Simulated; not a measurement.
The slice is one period of a {100} plane through atoms; its size isn't given.

Computed with PBEsol (plane waves to 420 eV, PAW, scalar-relativistic). Inside the PAW spheres the values are not all-electron values, and peaks at nuclei hang on which shells count as valence.

```
|@%%#*+=-::..         ..::-=+*#%%|
|%%%#*+=-::..         ..::-=+*#%%|
|###*+=-:::..         ..:::-=+*##|
|***+=--::....       ....::--=+**|
|+++=--:::....       ....:::--=++|
|===--::::...............::::--==|
|---:::::.................:::::--|
|:::::::.......:::::.......::::::|
|::::.......:::::::::::.......:::|
|..........:::-------:::.........|
|.........:::--=====--:::........|
|    .....::-==+***+==-::.....   |
|      ...:--=**###**=--:...     |
|      ..::-=+*%%@%%*+=-::..     |
|      ..::-=*#%@@@%#*=-::..     |
|      ..::-=*#@@@@@#*=-::..     |
|      ..::-=*#%@@@%#*=-::..     |
|      ..::-=+*%%@%%*+=-::..     |
|      ...:--=**###**=--:...     |
|    .....::-==+***+==-::.....   |
|.........:::--=====--:::........|
|..........:::-------:::.........|
|::::.......:::::::::::.......:::|
|:::::::.......:::::.......::::::|
|---:::::.................:::::--|
|===--::::...............::::--==|
|+++=--:::....       ....:::--=++|
|***+=--::....       ....::--=+**|
|###*+=-:::..         ..:::-=+*##|
|%%%#*+=-::..         ..::-=+*#%%|
|@%%#*+=-::..         ..::-=+*#%%|
|@@%#*+=-::..         ..::-=+*#%@|
```
Scale: ten equal steps from -0.98 (start of ' ') to 1.72 (end of '@'), in the order ' .:-=+*#%@'. Values: log₁₀ of the valence density in e/Å³. The map has 32 points along u (one character each, u = 0 at the left) and 32 along v (v = 0 in the bottom row). The scale is logarithmic, as a density can span decades between atoms and voids.

```
|xxxxx#%@@@%#+-.. ..-+#%@@@%#xxxx|
|xxxx+#@@@@%#+-:...:-+#%@@@@#+xxx|
|xxxx*%@@@@%#+-:...:-+#%@@@@%*xxx|
|xx+*%@@@@@%#+=-:::-=+#%@@@@@%*+x|
|*##%@@@@@@%*+=--:--=+*%@@@@@@%##|
|%%@@@@@@@%#*+=--:--=+*#%@@@@@@@%|
|@@@@@@@@@%*+=--:::--=+*%@@@@@@@@|
|@@@@@@@@%#+=--:::::--=+#%@@@@@@@|
|%@@@@@%%#+=---:::::---=+#%%@@@@@|
|%%%%%%#*+=---:::::::---=+*#%%%%%|
|#####**+=---:..   ..:---=+**####|
|+++++++=---:.  xxx  .:---=++++++|
|----===---:. xxxxxxx .:---===---|
|..::----:::. xxxxxxx .:::----::.|
| ...:--:::: xxxxxxxxx ::::--:...|
|  ..::::::: xxxxxxxxx :::::::.. |
| ...:--:::: xxxxxxxxx ::::--:...|
|..::----:::. xxxxxxx .:::----::.|
|----===---:. xxxxxxx .:---===---|
|+++++++=---:.  xxx  .:---=++++++|
|#####**+=---:..   ..:---=+**####|
|%%%%%%#*+=---:::::::---=+*#%%%%%|
|%@@@@@%%#+=---:::::---=+#%%@@@@@|
|@@@@@@@@%#+=--:::::--=+#%@@@@@@@|
|@@@@@@@@@%*+=--:::--=+*%@@@@@@@@|
|%%@@@@@@@%#*+=--:--=+*#%@@@@@@@%|
|*##%@@@@@@%*+=--:--=+*%@@@@@@%##|
|xx+*%@@@@@%#+=-:::-=+#%@@@@@%*+x|
|xxxx*%@@@@%#+-:...:-+#%@@@@%*xxx|
|xxxx+#@@@@%#+-:...:-+#%@@@@#+xxx|
|xxxxx#%@@@%#+-.. ..-+#%@@@%#xxxx|
|xxxxx*%@@%%#+-.   .-+#%%@@%*xxxx|
```
Scale: ten equal steps from 0.10 (start of ' ') to 0.68 (end of '@'), in the order ' .:-=+*#%@'. Values: electron localisation function (ELF). The map has 32 points along u (one character each, u = 0 at the left) and 32 along v (v = 0 in the bottom row). Points within 0.5 Å of a nucleus are blanked (x), as the pseudised field means little there.

**Question.** Which relaxed crystal do these maps come from?
(A) ZrN (rock salt)
(B) hypothetical MoP (rock salt)
(C) hypothetical GaAs (rock salt)

**Answer.** C, hypothetical GaAs (rock salt). Atoms on the slice: As at (0.00, 0.00); Ga at (0.50, 0.50)

All were relaxed with their symmetry unable to fall. GaAs was placed on the rocksalt prototype; in this space group it isn't among the measured cells at hand, so it is a hypothetical phase, unless it forms under other conditions; the measured ambient cells at hand have space group No. 216. MoP is run without spin polarisation. MoP was placed on the rocksalt prototype; in this space group it isn't among the measured cells at hand, so it is a hypothetical phase, unless it forms under other conditions. ZrN is run without spin polarisation.
